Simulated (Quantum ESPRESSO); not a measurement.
Space group P3m1 (No. 156); a = b = 3.1781 Å, c = 5.1492 Å, α = β = 90.00°, γ = 120.00°

```json
[
 {"atom": "N", "site": "1a", "symmetry": "3m.", "x": "0.0000", "y": "0.0000", "z": "0.1125"},
 {"atom": "N", "site": "1b", "symmetry": "3m.", "x": "0.3333", "y": "0.6667", "z": "0.6271"},
 {"atom": "Al", "site": "1b", "symmetry": "3m.", "x": "0.3333", "y": "0.6667", "z": "0.9994"},
 {"atom": "Ga", "site": "1a", "symmetry": "3m.", "x": "0.0000", "y": "0.0000", "z": "0.4973"}
]
```

The PBEsol cell relaxed from Materials Project entry mp-1228894 was given an isotropic strain of +1 % on all lattice vectors, and the atoms were relaxed again.

### Question
What does PBE (stringent potentials; pw.x of Quantum ESPRESSO, ONCV potentials, without SOC) give for the electronic structure near the Fermi level?

### Answer
The PBE gap is direct, 2.68 eV at Γ. Spin-orbit splittings are left out.

The structure is a Materials Project entry; no match was found in the copy of COD used, and its stability was not checked.
